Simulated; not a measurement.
NaSnN in space group P6_3mc (No. 186; Sn on 2a, Na on 2b, N on 2b), r²SCAN (plane waves, PAW), all energies at zero smearing, with the estimated change up to a 700 eV cutoff added, with one set of potentials and settings (totals compare only within such a set). Cell of 6 atoms (2 Sn, 2 Na, 2 N): -15825.221 eV.

| element | reference phase | E (eV/atom) |
|---|---|---|
| Sn | Fd-3m, 2 atoms in the cell | -6038.6401 |
| Na | C2/m, 3 atoms in the cell | -1488.6146 |
| N | Pa-3, 8 atoms in the cell | -384.8315 |

Formation energy per atom, worked out: (-15825.221 − 2×(-6038.6401) − 2×(-1488.6146) − 2×(-384.8315))/6 = -0.175 eV/atom (-17 kJ per mol of atoms), at 0 K, without zero-point energy or fitted corrections.

The workflow started from an entry of the Crystallography Open Database (COD, 220 K). Its standing as an ambient phase is unchecked. Symmetry was held in the r²SCAN relaxation; whether a distortion lowers the energy is not shown. The references are the lowest solids computed at this level, not always the standard phases (solids in place of the gases). Scalar-relativistic: spin–orbit coupling is off unless named, which matters more the heavier the elements.

Potentials: the later of the program's two PAW sets.
